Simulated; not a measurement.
Monolayer Cr2CF2 (M2XT2 MXene (fcc sites)-type, P-3m1 in the vacuum cell, 5 atoms) under equal strain ε along x and y, atoms relaxed, PBE (plane waves, PAW). Strained cells keep size and symmetry, so buckling is not allowed; words on stability below refer to the unstrained layer.

```json
[
 {"ε (%)": "-4", "tension xx (N/m)": "-11.20", "gap on the k-mesh (eV)": "0.79"},
 {"ε (%)": "-2", "tension xx (N/m)": "?", "gap on the k-mesh (eV)": "?"},
 {"ε (%)": "0", "tension xx (N/m)": "0.00", "gap on the k-mesh (eV)": "1.17"},
 {"ε (%)": "2", "tension xx (N/m)": "4.49", "gap on the k-mesh (eV)": "1.24"},
 {"ε (%)": "4", "tension xx (N/m)": "8.28", "gap on the k-mesh (eV)": "1.19"}
]
```

Task: Fit the shown tensions and predict the withheld one.

Result: A parabola gives σ = -0.01 + 243.4ε + (-909)ε² N/m, whose slope estimates C11 + C12. At ε = -0.02 that is -5.24 N/m. The run itself gave -5.23 N/m.

Task: Do the same for the gap, with a straight line.

Result: E_g = 1.07 + (5.39)ε eV gives 0.96 eV. The run gave 0.98 eV. The close match is partly luck: the gap is not linear in strain but peaks near +2 %, and at zero strain the line gives 1.07 eV where the run has 1.17 eV.

The layer was typed in or built on a layer type; whether it exists free-standing was not checked. Symmetry was held in the PBE relaxation, as lowered by the spin order; its stability against distortions is not shown here. The final state is antiferromagnetic, chosen from 4 collinear starts compared on coarse meshes (ties went to the first, and starts can fall back to one state), not a proven ground state. No Hubbard U is applied.

Potentials: the later of the program's two PAW sets.
